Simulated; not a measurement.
TiTe$_{2}$ (CdI2 type), relaxed with r²SCAN (plane waves, PAW): a = b = 3.798 Å, c = 6.928 Å, α = β = 90.00°, γ = 120.00°.

```
Quantity        Value
--------------  -----
ΔH_f (eV/atom)  -0.83
```

Q: The same phase is relaxed and computed with PBE in the same code. What are the cell and these values now?

A: a = b = 3.771 Å, c = 6.890 Å, α = β = 90.00°, γ = 120.00°.

* **ΔH_f (eV/atom)**: -0.70

Weakly bound layers, chains or molecules computed without a dispersion correction, so cells and soft constants are ill determined: TiTe2, CdI2 type with r²SCAN; TiTe2, CdI2 type with PBE. All cells were relaxed under the symmetry of their starts (and spin orders); stability against distortions was not tested throughout. Rows with no word on spin ran without spin polarisation. Spin–orbit coupling is left out wherever it is not named.

Potentials: the earlier of the program's two PAW sets.

The program is a plane-wave DFT code.

Formation energies count from the lowest solids of the elements computed at the same level, not from gases.
